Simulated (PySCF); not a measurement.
A molecule has these computed properties:

| Item | Value |
|---|---|
| dipole moment (PBE/def2-TZVPD, PySCF; gas phase, geometry B3LYP-D3(BJ)/def2-TZVP) | 2.62 D |
| mean static polarisability (PBE/def2-TZVPD, PySCF; gas phase, geometry B3LYP-D3(BJ)/def2-TZVP) | 62.9 bohr³ |
| mean static polarisability (PBE/def2-TZVPD, PySCF; gas phase, geometry r2SCAN-D4/def2-TZVP) | 61.8 bohr³ |
| mean static polarisability (B3LYP/def2-TZVPD, PySCF; gas phase, geometry r2SCAN-D4/def2-TZVP) | 62.0 bohr³ |
| mean static polarisability (ωB97X/def2-TZVPD, PySCF; gas phase, geometry B3LYP-D3(BJ)/def2-TZVP) | 65.8 bohr³ |
| dipole moment (B3LYP/def2-TZVPD, PySCF; gas phase, geometry B3LYP-D3(BJ)/def2-TZVP) | 2.78 D |
| mean static polarisability (B3LYP/def2-TZVPD, PySCF; gas phase, geometry B3LYP-D3(BJ)/def2-TZVP) | 63.4 bohr³ |
| dipole moment (ωB97X/def2-TZVPD, PySCF; gas phase, geometry B3LYP-D3(BJ)/def2-TZVP) | 3.07 D |
| dipole moment (B3LYP/def2-TZVPD, PySCF; gas phase, geometry r2SCAN-D4/def2-TZVP) | 2.62 D |

Question: Identify it.
A. H2AlBr (SMILES [AlH2][Br])
B. CBrF2 (SMILES F[C](F)Br, multiplicity 2)
C. BrHg (SMILES [Br][Hg], multiplicity 2)
D. BrCs (SMILES [Br][Cs])

Answer: C, BrHg (SMILES [Br][Hg], multiplicity 2). The others differ: H2AlBr (SMILES [AlH2][Br]) has dipole moment 1.35 D (ωB97X/def2-TZVPD, PySCF) and mean static polarisability 50.3 bohr³ (ωB97X/def2-TZVPD, PySCF); CBrF2 (SMILES F[C](F)Br, multiplicity 2) has dipole moment 0.20 D (PBE/def2-TZVPD, PySCF; gas phase, geometry r2SCAN-D4/def2-SVP) and dipole moment 0.34 D (ωB97X/def2-TZVPD, PySCF; gas phase, geometry r2SCAN-D4/def2-SVP); BrCs (SMILES [Br][Cs]) has dipole moment 11.36 D (ωB97X/def2-TZVPD, PySCF; gas phase, geometry PBE0-D3(BJ)/def2-TZVPD) and mean static polarisability 56.0 bohr³ (ωB97X/def2-TZVPD, PySCF; gas phase, geometry PBE0-D3(BJ)/def2-TZVPD).
